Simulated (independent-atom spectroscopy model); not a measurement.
# Li₂Ni₂SbO₆: X-ray fluorescence

Material: Li₂Ni₂SbO₆, density 4.878 g/cm³ (from a DFT-relaxed cell). Simulated primary fluorescence of a thick homogeneous sample (Sherman equation, xraylib cascade cross sections); no secondary enhancement or detector response. Only a fixed set of main lines is modelled (Kα, Kβ; from Sc Lℓ, Lη, Lα, Lβ1-4,6,15, Lγ1-3; from Gd Mα and Mβ, which are rough), and Siegbahn partners within 80 eV are merged at their weighted mean. Lines under 1 keV or 0.3 % are left out.

Conditions: 30 keV photons, incidence 30°, take-off 60° from the surface.

```
energy (keV)  assignment  relative intensity  depth (μm)
       3.604    Sb Lα1,2                 2.4         5.3
       3.844      Sb Lβ1                 1.4         6.2
       3.915    Sb Lβ3,4                 1.6         6.5
       4.101   Sb Lβ2,15                0.42         7.3
       7.472    Ni Kα1,2               100.0          12
       8.265    Ni Kβ1,3                17.3          16
```

The depth is the 1/e sampling depth of each line in this geometry.

No peak is listed for Li, O: its lines are not excited, lie outside the range or fall under the cut.
